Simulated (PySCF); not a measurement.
**What different calculations give for CH6GeO2Si (SMILES [CH3][GeH]1[O][SiH2][O]1)**

**Molecular properties.** Dipole moment: 2.12 D (M06-2X/def2-TZVP, PySCF) [1]. Dipole moment: 2.17 D (PBE/def2-TZVP, PySCF) [1]. Highest occupied level: -9.52 eV (M06-2X/def2-TZVP, PySCF) [1]. Highest occupied level: -6.71 eV (PBE/def2-TZVP, PySCF) [1]. Mean static polarisability: 63.9 bohr³ (M06-2X/def2-TZVP, PySCF) [1]. Mean static polarisability: 68.4 bohr³ (PBE/def2-TZVP, PySCF) [1]. Orbital gap: 9.93 eV (M06-2X/def2-TZVP, PySCF) [1]. Orbital gap: 5.38 eV (PBE/def2-TZVP, PySCF) [1].

[1] gas phase, geometry PBE0-D3(BJ)/def2-SVP.

Levels differ between rows, so values are not all on one footing.
